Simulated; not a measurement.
CsNdTe2:
```cif
data_CsNdTe2
_chemical_formula_sum 'Cs1 Nd1 Te2'
_space_group_name_H-M_alt 'P 1'
_space_group_IT_number 1
_cell_length_a 9.29844
_cell_length_b 9.29844
_cell_length_c 9.29844
_cell_angle_alpha 29.196
_cell_angle_beta 29.196
_cell_angle_gamma 29.196
loop_
_space_group_symop_operation_xyz
  'x, y, z'
loop_
_atom_site_label
_atom_site_type_symbol
_atom_site_fract_x
_atom_site_fract_y
_atom_site_fract_z
_atom_site_occupancy
Cs1 Cs 0.50000 0.50000 0.50000 1
Nd1 Nd 0.00000 0.00000 0.00000 1
Te1 Te 0.26912 0.26912 0.26912 1
Te2 Te 0.73088 0.73088 0.73088 1
```
Starting moments (μB, in the order of the atoms Cs Nd Te Te): 0.0 3.2 -0.1 -0.1.

Relaxed with r²SCAN.

Q: Which orbitals make up the states near the band edges in r²SCAN in a plane-wave PAW code?

A: Top 1 eV of the valence band: Te 5p 80 %, Nd 4f 10 %, Nd 5d 6 %. Bottom 1 eV of the conduction band: Nd 4f 93 %. Projections are on Löwdin-orthogonalised atomic valence shells; empty p or d shells of many metals are not among them.

Q: Tabulate the density of states.

A: States/eV per cell of 4 atoms, in 0.25 eV bins, energy from the valence-band maximum.

| E (eV) | total | Nd 4f | Te 5p | Nd 5d |
|---|---|---|---|---|
| -7.90 | 0.00 | 0.00 | 0.00 | 0.00 |
| -7.65 | 0.00 | 0.00 | 0.00 | 0.00 |
| -7.40 | 0.00 | 0.00 | 0.00 | 0.00 |
| -7.15 | 0.00 | 0.00 | 0.00 | 0.00 |
| -6.90 | 0.00 | 0.00 | 0.00 | 0.00 |
| -6.65 | 0.00 | 0.00 | 0.00 | 0.00 |
| -6.40 | 0.00 | 0.00 | 0.00 | 0.00 |
| -6.15 | 0.00 | 0.00 | 0.00 | 0.00 |
| -5.90 | 0.00 | 0.00 | 0.00 | 0.00 |
| -5.65 | 0.00 | 0.00 | 0.00 | 0.00 |
| -5.40 | 0.00 | 0.00 | 0.00 | 0.00 |
| -5.15 | 0.00 | 0.00 | 0.00 | 0.00 |
| -4.90 | 0.00 | 0.00 | 0.00 | 0.00 |
| -4.65 | 0.00 | 0.00 | 0.00 | 0.00 |
| -4.40 | 0.00 | 0.00 | 0.00 | 0.00 |
| -4.15 | 0.00 | 0.00 | 0.00 | 0.00 |
| -3.90 | 0.00 | 0.00 | 0.00 | 0.00 |
| -3.65 | 0.00 | 0.00 | 0.00 | 0.00 |
| -3.40 | 0.00 | 0.00 | 0.00 | 0.00 |
| -3.15 | 0.00 | 0.00 | 0.00 | 0.00 |
| -2.90 | 0.00 | 0.00 | 0.00 | 0.00 |
| -2.65 | 0.04 | 0.00 | 0.02 | 0.01 |
| -2.40 | 1.64 | 0.01 | 1.07 | 0.27 |
| -2.15 | 4.88 | 0.10 | 3.35 | 0.62 |
| -1.90 | 2.74 | 0.04 | 1.99 | 0.36 |
| -1.65 | 7.28 | 0.62 | 5.22 | 0.99 |
| -1.40 | 12.78 | 8.77 | 2.96 | 0.81 |
| -1.15 | 11.70 | 1.83 | 7.37 | 2.12 |
| -0.90 | 5.05 | 0.53 | 3.70 | 0.59 |
| -0.65 | 6.91 | 0.57 | 5.69 | 0.34 |
| -0.40 | 5.84 | 0.70 | 4.76 | 0.18 |
| -0.15 | 1.13 | 0.13 | 0.95 | 0.03 |
| 0.10 | 0.00 | 0.00 | 0.00 | 0.00 |
| 0.35 | 0.00 | 0.00 | 0.00 | 0.00 |
| 0.60 | 0.00 | 0.00 | 0.00 | 0.00 |
| 0.85 | 4.39 | 4.25 | 0.08 | 0.03 |
| 1.10 | 6.93 | 6.15 | 0.54 | 0.14 |
| 1.35 | 0.68 | 0.50 | 0.14 | 0.02 |
| 1.60 | 0.00 | 0.00 | 0.00 | 0.00 |
| 1.85 | 4.00 | 3.94 | 0.01 | 0.03 |
| 2.10 | 0.22 | 0.01 | 0.02 | 0.15 |
| 2.35 | 9.15 | 7.61 | 0.12 | 1.07 |
| 2.60 | 9.28 | 7.41 | 0.30 | 1.19 |
| 2.85 | 2.91 | 0.35 | 0.21 | 1.93 |
| 3.10 | 2.99 | 0.56 | 0.16 | 1.80 |
| 3.35 | 8.22 | 6.13 | 0.20 | 1.33 |
| 3.60 | 6.86 | 4.44 | 0.31 | 1.57 |
| 3.85 | 4.43 | 0.56 | 0.35 | 2.28 |
| 4.10 | 6.25 | 0.22 | 0.42 | 3.70 |

Space group R-3m. The workflow started from an entry of the Crystallography Open Database (COD). Its standing as an ambient phase is unchecked. The cell was relaxed with r²SCAN under the symmetry of its start; whether a distortion lowers the energy is not shown. Spin order of the final state: ferromagnetic, the only order run, not a proven ground state. The cell computed holds one magnetic atom, so no antiferromagnetic order was within reach. The 4f shell is in the valence, and the state reached may lie above the lowest one. Other orbital occupations within this spin state were not tried. No Hubbard U is applied. Scalar-relativistic: spin–orbit coupling is off unless named, which matters more the heavier the elements.

Potentials: the later of the program's two PAW sets.
